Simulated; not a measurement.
Ge3H:
```
Ge3H
1.0
    4.06853     0.00000     0.00000
   -2.03426     3.52345     0.00000
    0.00000     0.00000    47.00000
Ge H
6 2
Direct
  0.00000   0.00000   0.42165
  0.33333   0.66667   0.43842
  0.33333   0.66667   0.49116
  0.66667   0.33333   0.50884
  0.66667   0.33333   0.56158
  0.00000   0.00000   0.57835
  0.00000   0.00000   0.38849
  0.00000   0.00000   0.61151
```
The layer is periodic in x and y and isolated along z.

Relaxed with PBE. Special points in fractions of this cell's reciprocal vectors: Γ (0.000, 0.000, 0.000); M (0.500, 0.000, 0.000); K (0.333, 0.333, 0.000).

Task: List the band energies nearest the valence-band maximum at these points for DFT-PBE with PAW potentials.

Result: In eV from the valence-band maximum; about four levels below and three above (degenerate sets whole), none deeper than 8.9 eV; points with the same levels are listed once.

```csv
k,below,above
Γ,-0.54 -0.54 0.00 0.00,0.35 0.60 0.70
M,-2.50 -2.00 -1.89 -1.36,1.07 1.24 1.60
K,-3.60 -3.00 -2.21 -2.21,2.46 2.46 2.69
```

Space group P-3m1 (diamond (111) sheet of 3 bilayers). The layer was typed in or built on a layer type; whether it exists free-standing was not checked. The PBE relaxation kept the symmetry of its start; whether a distortion lowers the energy is not shown. Spin–orbit coupling is left out wherever it is not named.

Potentials: the earlier of the program's two PAW sets.
